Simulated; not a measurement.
Bi-209 NMR of the central transition in Bi₂Se₃

Cell: a structure deposited in the COD, atoms as given.

```
Bi Se
1.0
     2.07150    1.19598    9.54533
    -2.07150    1.19598    9.54533
     0.00000   -2.39196    9.54533
Bi Se
2 3
Direct
  0.40080 0.40080 0.40080
  0.59920 0.59920 0.59920
  0.00000 0.00000 0.00000
  0.21170 0.21170 0.21170
  0.78830 0.78830 0.78830
```

Sites (sets of like atoms) are named by element and the number of their first atom in this list.

All values are calculated (DFT, PBE, plane waves and PAW, scalar-relativistic, 420 eV cutoff, Γ-centred 9×9×9 k-points, Fermi–Dirac smearing 0.02 eV), not measured.

Bi-209 has I = 9/2 and Q = -516.0 mb (Pyykkö 2018); at 9.4 T its Larmor frequency is ν₀ = 65.4 MHz (from the bare nuclear moment; shielding lowers the observed one by a per cent or two). Only the quadrupole interaction is simulated: positions count from each site's isotropic chemical shift, and J coupling is left out, as are shift anisotropy and dipolar coupling, which fast spinning averages.

Q: Give C_Q, η, the quadrupolar product P_Q = |C_Q|(1 + η²/3)^½, the second-order isotropic shift and the breadth of the pattern (fast magic-angle spinning) for each Bi site.

A: 

```json
{"site": "Bi", "first shell": "6 Se at 2.85–3.07 Å", "C_Q (MHz)": "-9.54", "η": "0.00", "P_Q (MHz)": "9.54", "δ_QIS (ppm)": "-29.5", "breadth (kHz)": "4.14"}
```

δ_QIS = −(ν_Q²/30ν₀²)[I(I+1) − 3/4](1 + η²/3) × 10⁶ ppm with ν_Q = 3|C_Q|/[2I(2I−1)]; it falls as 1/B₀² in ppm, and the breadth as 1/B₀ in kHz.

An axis of threefold or higher order runs through Bi, so V_zz lies along it and η is zero.

Spin–orbit coupling is left out, which by the program's warning shifts gradients at and beside heavy atoms such as Bi by some per cent, and by up to a factor of two. Newer work puts Q(²⁰⁹Bi) near −420 mb, which would lower these couplings by about a fifth. With a gap of 0.2 eV on this mesh, small gradients can still move by 0.1 × 10²¹ V/m² or more as the k-mesh gets denser.

Cost: the run behind this (5 atoms in its input) took 18 s of wall time on 4 threads of Arm Neoverse N1, with a peak memory of 0.81 GiB. Command: `dft run input.yaml --threads 4 --pin off --max-ram 8192MiB --backend cpu --events-out ev --progress --plain --runs-dir out`. The host was shared with other jobs. The program was a development build.
